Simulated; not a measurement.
Q: GaFe$_{3}$ (Cu3Au type, space group No. 221) is relaxed with PBE in a plane-wave PAW code. What lattice parameters of the conventional cell result?

A: a = 3.656 Å.

These are the values of the symmetrised cell.

Space group Pm-3m (Cu3Au type). The workflow started from an entry of the Crystallography Open Database (COD). Its standing as an ambient phase is unchecked. Symmetry was held in the PBE relaxation; its stability against distortions is not shown here. Spin order of the final state: ferromagnetic, chosen from 4 collinear starts compared on coarse meshes (ties went to the first, and starts can fall back to one state), not a proven ground state.

Potentials: the later of the program's two PAW sets.
